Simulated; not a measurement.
The start is a generated cell, FeS built in the AFLOW prototype AB_tI8_141_a_b ("40", as in NbP). The structure is fully relaxed (lattice and positions, P = 0) with PBEsol (plane waves to 420 eV, PAW, scalar-relativistic). The first steps use a coarse 10×10×10 k-mesh.

Starting cell:
```
FeS
1.0
   -1.59078     1.59078     5.44455
    1.59078    -1.59078     5.44455
    1.59078     1.59078    -5.44455
S Fe
2 2
Direct
  0.75000   0.25000   0.50000
  0.00000   0.00000   0.00000
  0.50000   0.50000   0.00000
  0.25000   0.75000   0.50000
```
Spin-polarised start, with parallel moments on Fe.

Task: How does the volume per atom move from start to end?

Result: +7.0 %, from 13.78 to 14.74 Å³/atom.

Task: How do the shortest distances between atoms change?

Result: The closest pairs of elements (up to four, under 3.6 Å), start → end: Fe–S 2.25 → 2.29 Å; Fe–Fe 3.15 → 3.24 Å; S–S 3.15 → 3.24 Å.

Task: Is the relaxed structure metallic? Give its gap.

Result: No gap (metallic).

Task: What magnetic moments remain?

Result: Net 1.61 μB/atom, ferromagnetic.

Task: Write out the relaxed structure.

Result: 
```cif
data_Fe4S4
_chemical_formula_sum 'S4 Fe4'
_space_group_name_H-M_alt 'I41/amd :1'
_space_group_IT_number 141
_space_group_name_Hall 'I 4bw 2bw -1bw'
_cell_length_a 3.24442
_cell_length_b 3.24442
_cell_length_c 11.20091
_cell_angle_alpha 90.000
_cell_angle_beta 90.000
_cell_angle_gamma 90.000
loop_
_atom_site_label
_atom_site_type_symbol
_atom_site_symmetry_multiplicity
_atom_site_Wyckoff_symbol
_atom_site_fract_x
_atom_site_fract_y
_atom_site_fract_z
_atom_site_occupancy
S1 S 4 a 0.00000 0.00000 0.00000 1
Fe1 Fe 4 b 0.00000 0.00000 0.50000 1
```
(The calculation used a cell of 4 atoms; values per cell refer to that cell.)

The space group stays I4₁/amd (No. 141) (the run could not lower it); the end is AFLOW prototype AB_tI8_141_a_b ("40", as in NbP), with 4 atoms in the primitive magnetic cell. Final values are on a 18×18×18 k-mesh of the relaxed cell. Spin state reached: ferromagnetic (net 1.61 μB/atom), from parallel starting moments; other spin orders were not run from this start.

The run could not lose the symmetry of its start: the end is stationary, and may be a saddle point rather than a minimum.

All atoms sit on sites fixed by symmetry, so only the cell could relax.

The relaxed structure here is a generated cell of FeS: the first start was made by placing the elements on the sites of a structure type, and the end was not matched to a known phase here, so it may be hypothetical. Known forms of FeS include space group No. 129.
